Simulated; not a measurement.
Values for one crystal, relaxed and computed with PBEsol (plane waves, PAW); other levels are named.

| Quantity | Value |
|---|---|
| Volume per atom | 13.13 Å³ |
| Band gap | 2.25 eV (direct) |
| Poisson's ratio | 0.37 |
| Pressure derivative B′ | 3.8 |
| Electron effective mass, band 1 of 3 at the edge | 0.98 along [100], 0.98 along [110], 27 along [111] (mₑ) |
| Electronic dielectric constant ε∞ (DFPT) | 4.34 |
| Young's modulus | 128 GPa |

### Question
Pick the material that matches.
A) B, α-B12
B) C, Fd-3m (C on 32e)
C) Si, Cmcm (Si on 8f, Si on 8f, Si on 8f)
D) Ge, Fd-3m (Ge on 8b, Ge on 32e, Ge on 96g)

### Answer
B, C, Fd-3m (C on 32e)

The start of the workflow was typed in or built on a structure type. Its sites differ from those of the usual phase in this space group: another stacking or structure type. The cell was relaxed with PBEsol under the symmetry of its start; whether a distortion lowers the energy is not shown.

Potentials: the earlier of the program's two PAW sets. The files were generated under PBE; for other functionals the program regenerates the frozen cores, and for LDA and PBEsol the local potential too.
